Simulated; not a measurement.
This input for Pa₂Ge in the antifluorite structure was spoiled on purpose:

```yaml
crystal:
  lattice:
    - [0.0, 3.3812175395, 3.3812175395]
    - [3.3812175395, 0.0, 3.3812175395]
    - [3.3812175395, 3.3812175395, 0.0]
  atoms:
    - { symbol: Pa, position: [0.25, 0.25, 0.25], spin: 2.0 }
    - { symbol: Pa, position: [0.75, 0.75, 0.75], spin: 2.0 }
    - { symbol: Ge, position: [0.0, 0.0, 0.0] }
basis:
  ecutwfc: 420
  ecutrho_ratio: 4
kpoints:
  mp_grid: { grid: [1, 1, 1] }
hamiltonian:
  xc: pbe
scf:
  occupations: { method: gaussian, width: 0.05 }
  max_iter: 100
output:
  forces: true
  stress: true
magnetization:
  spin_polarized: true
```

Launched as:
```sh
dft run input.yaml --threads 2 --pin off --max-ram 3072MiB --backend cpu --events-out ev --progress --plain --runs-dir out
```

What the program printed:

```
Warning: crystal.symmetry: left for the order of Pa's open 5f shell — unitary ops 48 → 1 (the run's iterations solve that shell at the Γ point alone, where a group saves them nothing, and its lowest order is sought among those that keep no operation: nothing is wrong with the run, but its result does not have the whole symmetry of the cell. A relaxation that reads its state is made as that stands;
```

SCF trace (energy estimate counted from the last row):
```tsv
iteration	ΔE (eV)	density residual (eV)	M (μB)
1	1.116	3.52e0	0.762
2	1.070	1.01e0	0.531
3	0.419	1.81e-1	0.000
4	0.075	1.73e-2	0.000
5	0.045	7.65e-3	0.000
6	3.4e-03	1.26e-2	0.000
7	2.3e-03	3.73e-4	0.000
8	3.8e-05	4.42e-5	0.000
9	6.0e-06	2.38e-6	0.000
10	1.0e-06	5.19e-7	0.000
11	0.000	4.05e-8	0.000
12	0.000	7.20e-8	0.000
13	0.000	1.74e-8	0.000
14	0.000	1.37e-8	0.000
15	0.000	6.15e-9	0.000
```

```
SCF 1 converged in 15 iterations: F = -31602.052819 eV  dr2 = 6.15e-9
iteration 15: the least curvature of the free energy that was read at this close is 0.304 (0.332 in the run's own bands): not negative
SCF converged after 15 iterations
Magnetization: 0.0000 μB (20.0000 up, 20.0000 down)
Absolute magnetization: 0.0000 μB (∫|ρ↑−ρ↓|, with the PAW one-centre terms)
Per-site moments (μB) at R_I (Å): [(0.00000, 1.20789), (0.00000, 1.20789), (0.00000, 1.20789)]
Free energy (F): -31602.052819 eV
E sigma→0 (E₀):  -31602.052819 eV
Fermi energy:    14.186868 eV
--- Forces (eV/Å), atoms counted from 1 ---
  atom   1  Pa     0.00000161     0.00000084    -0.00000353
  atom   2  Pa    -0.00000140    -0.00000064     0.00000358
  atom   3  Ge     0.00000007     0.00000008     0.00000002
--- Stress (GPa, compression-positive) ---
      -42.737925       0.000031      -0.000007
        0.000031     -42.737925      -0.000015
       -0.000007      -0.000015     -42.737925
  P = ⅓ Tr σ = -42.7379 GPa (-427.379 kbar)
```

What is wrong with it?

One k-point for a small cell. Against the sound input: kpoints.mp_grid.grid: [10, 10, 10] → [1, 1, 1] (the cap on iterations is only a precaution).

The run converged all the same; its pressure of -43 GPa shows the fault against the sound run's. Its energy lies -3969 meV/atom from the sound one. Run time: 4.9 s on 2 threads of Intel(R) Xeon(R) Platinum 8375C CPU @ 2.90GHz (Ice Lake), with other jobs on the host, peak memory 0.37 GiB. The run before the change (PBE, 420 eV, 10×10×10 mesh) gave:

| run | P (GPa) | gap on the mesh (eV) | cell moment (μB) | largest force component (eV/Å) |
| --- | --- | --- | --- | --- |
| sound | -0.1 | metal | 0.16 | 0.000 |
| spoiled | -42.7 | 0.98 | 0.00 | 0.000 |

The two runs also differ in their start: the sound one had the moments 0.06, 0.06, 0.00 μB typed, and went on from the state of an earlier run.

The structure was built from a prototype; whether the compound forms in it isn't claimed.

Of that run: The run wasn't fully tested for a lower electronic state.
